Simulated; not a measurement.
hypothetical BAs (rock salt)

```
CELL_PARAMETERS angstrom
      0.00000     2.28329     2.28329
      2.28329     0.00000     2.28329
      2.28329     2.28329     0.00000
ATOMIC_POSITIONS crystal
  As 0.00000 0.00000 0.00000
  B  0.50000 0.50000 0.50000
```

This relaxed cell (volume V₀) is scaled evenly in all directions, its shape held. Symmetry pins the atoms to their sites.

All values below come from PBEsol (plane waves to 420 eV, PAW, scalar-relativistic). k mesh 18×18×18 (Γ-centred), Fermi-Dirac smearing 0.05 eV. E stands for the smeared free energy. Stress and pressure are positive under compression. BAs was placed on the rocksalt prototype; in this space group it isn't among the measured cells at hand, so it is a hypothetical phase, unless it forms under other conditions; the measured ambient cells at hand have space group No. 216. BAs was relaxed with its symmetry unable to fall. ΔE is measured from the relaxed starting cell. The last digit holds for this mesh only.

```tsv
V (Å³/atom)	ΔE (meV/atom)
11.189	21.3
11.308	14.5
11.428	9.1
11.547	5.0
11.666	2.2
11.785	0.5
11.904	0.0
12.023	0.5
12.142	2.0
12.261	withheld
12.380	7.9
12.499	12.2
12.618	17.2
```

Task: Fit a third-order Birch-Murnaghan form (E₀, V₀, B₀, B₀′ free) to the given rows and predict ΔE at V = 12.261.

Result: Least squares on the 12 given rows: ΔE = E₀ + (9V₀B₀/16)·y²·[2 + (B₀′ − 4)y], y = (V₀/V)^(2/3) − 1, with V₀ = 11.904 Å³/atom, B₀ = 142.8 GPa (160.2 GPa = 1 eV/Å³; the term in eV is multiplied by 1000), B₀′ = 4.22, E₀ = -0.02 meV/atom; root-mean-square residual 0.02 meV/atom. At 12.261 the fit gives 4.5 meV/atom; the calculation gives 4.5 meV/atom, the same to the digits shown. For the pressure the fit gives -4.0 GPa against the computed -4.0 GPa.

(A scan under strain: stresses follow from slopes of the energy per volume, elastic moduli from its curvatures.)
